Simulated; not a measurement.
# Formation energy of CrB-type ThAs

The computed numbers are results of PBEsol, scalar-relativistic (no spin polarisation) in a plane-wave PAW code at 420 eV, 8×8×8 k-mesh, Gaussian smearing of 0.05 eV; PAW files: the program's generated set soft_2.

The start was a prototype's sites filled with these elements. The Crystallography Open Database lists the compound in space group Fm-3m (rock salt), so this is a trial structure.

The structure is orthorhombic, space group Cmcm (No. 63). The conventional cell has a = 3.875 Å, b = 11.292 Å, c = 4.558 Å, α = 90.00°, β = 90.00°, γ = 90.00°. Th (site symmetry m2m) has 7 As at 2.98 to 3.30 Å as nearest neighbours. As (site symmetry m2m) has 7 Th at 2.98 to 3.30 Å and 2 As at 3.36 Å as nearest neighbours. (Shells end 15 % past the nearest neighbour.)

The elements were computed in their standard states with the same datasets, cutoff and functional (metals past bismuth relaxed, though not below 94.5 % of their measured volumes, the rest of the way estimated from pressure and bulk modulus). Total energies depend on the potentials used, so only differences within one code and one set of settings carry meaning.

Energy of the relaxed cell (4 atoms, smearing extrapolated to zero): -35743.020 eV. Elements, in eV/atom: Th -13056.138, As -4813.023.

What is the formation energy?

[-35743.020 − (2 × -13056.138 + 2 × -4813.023)] / 4 = -1.17 eV/atom, or -113 kJ per mole of atoms.

The value is for 0 K, without zero-point energy. A negative value shows stability against the elements alone, not against other compounds or structures.

A formal count (Th⁴⁺, As³⁻) leaves 1 electron a formula unit beyond the anions' closed shells. It goes into the bands above the anion p states, which fits the metal found.

Spin–orbit coupling, which matters for such heavy elements, is left out.

Timing: a run of the PBEsol single point behind this (4 atoms in its input) took 30 s of wall time on 4 threads of Arm Neoverse V1. Command: `dft run input.yaml --threads 4 --pin off --max-ram 4096MiB --backend cpu --events-out ev --progress --plain --runs-dir out`. The host was shared with other jobs. The program was a development build.
